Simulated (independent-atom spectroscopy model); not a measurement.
Electron backscattering and penetration of LaErSe₂

Material: LaErSe₂, density 7.541 g/cm³ (from a DFT-relaxed cell). Monte Carlo simulation with 6000 electron tracks, free-atom Dirac elastic cross sections and the Joy-Luo stopping power; no straggling, secondaries or channelling.

Beam tilt 30° from the normal.

```
beam (keV)  backscatter coefficient  mean exit energy / beam energy  depth holding 99 % of tracks (nm)  median deposition depth (nm)  radius holding 90 % of exits (nm)
        15                     0.43                            0.76                                800                           230                                440
        20                     0.46                            0.77                               1200                           360                                690
        25                     0.45                            0.76                               1800                           520                               1000
```

Run: 2.3 s of CPU time on 1 thread of Intel(R) Xeon(R) Processor @ 2.60GHz (shared host), peak memory 0.87 GiB.
